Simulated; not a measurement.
A starting guess for NbHO₃:

```xyz
5
Lattice="3.8200 0.0000 0.0000 0.0000 3.8200 0.0000 0.0000 0.0000 3.8200" Properties=species:S:1:pos:R:3 pbc="T T T"
Nb     1.9100     1.9100     1.9100
O      0.0000     1.9100     1.9100
O      1.9100     0.0000     1.9100
O      1.9100     1.9100     0.0000
H      0.0000     1.9100     0.9300
```
Starting moments (μB, in the order of the atoms Nb O O O H): 1.0 0.0 0.0 0.0 0.0.

Problem. What pressure and largest force component does r²SCAN (plane waves, PAW) find here?

Solution. 26.6 GPa and 1.35 eV/Å.

Problem. Cell and atoms are relaxed under the start's symmetry. What changes?

Solution. The volume grows by 14.2 % and the energy changes by -241 meV/atom; space group Pmm2. Structure at the end of this first relaxation, on a coarse k-mesh:
```xyz
5
Lattice="4.1014 0.0000 0.0000 0.0000 3.8167 0.0000 0.0000 0.0000 4.0664" Properties=species:S:1:pos:R:3 pbc="T T T"
Nb     2.0507     1.9083     2.2961
O      0.0000     1.9083     1.8712
O      2.0507     0.0000     2.0173
O      2.0507     1.9083     0.0047
H      0.0000     1.9083     0.9003
```

The start of the workflow was typed in or built on a structure type; neither database checked (COD, Materials Project) lists it. Whether it is the stable phase at ambient conditions was not checked. The r²SCAN relaxation kept the symmetry of its start; its stability against distortions is not shown here. The workflow began spin-polarised and lost its moments. That is as expected: Nb⁵⁺ has an empty d shell.

Potentials: the earlier of the program's two PAW sets. The files were generated under PBE; for other functionals the program regenerates the frozen cores, and for LDA and PBEsol the local potential too.
